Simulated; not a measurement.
Problem. A sheet of Ge₃H₂ (H-ended (110) sheet of 3 planes, Pmma in the vacuum cell, 10 atoms) is relaxed with PBE in a plane-wave PAW code. What in-plane lattice and thickness result?

Solution. a = 4.066 Å, b = 5.745 Å; 6.52 Å between the outermost nuclei.

Band gap: 1.08 eV (indirect). Valence-band maximum: at Γ. Conduction-band minimum: at Y. Ionisation potential (Kohn–Sham): 4.60 eV. Electron affinity (Kohn–Sham): 3.52 eV. Electron effective mass, in the valley at Y: 0.089 along x, 0.28 along y (mₑ). Hole effective mass, in the valley at Γ: 0.072 along x, 0.48 along y (mₑ). Electron effective mass with spin–orbit coupling, in the valley at Y: 0.089 along x, 0.28 along y (mₑ). Gap with spin–orbit coupling: 1.07 eV.

The layer was typed in or built on a layer type; whether it exists free-standing was not checked. Symmetry was held in the PBE relaxation; its stability against distortions is not shown here. Scalar-relativistic: spin–orbit coupling is off unless named, which matters more the heavier the elements.

Potentials: the later of the program's two PAW sets.
